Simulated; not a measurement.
The relaxed structure here is a generated cell of PtSe2: the first start was made by placing the elements on the sites of a structure type, and the end was not matched to a known phase here, so it may be hypothetical. Known forms of PtSe2 include space group No. 164.

The end point of a relaxation of PtSe₂. Space group P6₃/mmc (No. 194). Computed with PBEsol (plane waves to 420 eV, PAW, scalar-relativistic).

```xyz
6
Lattice="3.6401 0.0000 0.0000 -1.8200 3.1524 0.0000 0.0000 0.0000 10.0368" Properties=species:S:1:pos:R:3 pbc="T T T"
Pt     0.0000     0.0000     2.5092
Pt     0.0000     0.0000     7.5276
Se     0.0000     2.1016     1.0305
Se     1.8200     1.0508     6.0489
Se     1.8200     1.0508     9.0063
Se     0.0000     2.1016     3.9879
```

```json
{
 "volume_per_atom": "19.20 Å³",
 "band_gap": "zero (metallic)",
 "Density of states at the Fermi level": "about 0.44 states/eV/atom (0.05 eV Fermi–Dirac broadening, 15×15×5 k-mesh)",
 "shortest_distances": "Pt–Se 2.57 Å; Se–Se 2.94 Å",
 "k-mesh": "15×15×5"
}
```

Band energies at high-symmetry points (eV from the Fermi level; labels of this space group; no spin-orbit coupling), from −5 eV up to 4.9 eV:

| point | energies |
|---|---|
| Γ | -4.87 -4.87 -4.29 -4.29 -4.28 -4.28 -2.85 -2.79 -1.88 -0.63 -0.63 -0.03 -0.03 0.74 0.82 0.82 1.04 1.04 2.43 3.76 |
| M | -4.90 -4.87 -4.47 -4.05 -4.00 -3.31 -3.03 -2.98 -2.19 -2.19 -2.09 -1.78 -1.12 -0.04 0.97 1.62 2.29 3.56 3.85 |
| K | -3.93 -3.93 -3.67 -3.67 -3.04 -3.04 -2.94 -2.90 -2.46 -0.77 -0.77 -0.34 -0.34 2.74 2.78 2.78 |
| A | -4.99 -4.99 -4.99 -4.99 -4.28 -4.28 -4.28 -4.28 -2.77 -2.77 -0.52 -0.52 -0.35 -0.35 -0.35 -0.35 0.95 0.95 0.95 0.95 3.41 3.41 |
| L | -4.51 -4.51 -3.58 -3.58 -3.24 -3.24 -2.43 -2.43 -1.89 -1.89 -1.77 -1.77 0.39 0.39 1.24 1.24 |
| H | -4.81 -4.81 -3.64 -3.64 -3.44 -3.44 -2.92 -2.92 -2.84 -2.84 -1.16 -1.16 0.97 0.97 1.43 1.43 4.41 4.41 |

No spin polarisation in the result.

The run could not lose the symmetry of its start, so the end can be a saddle point.
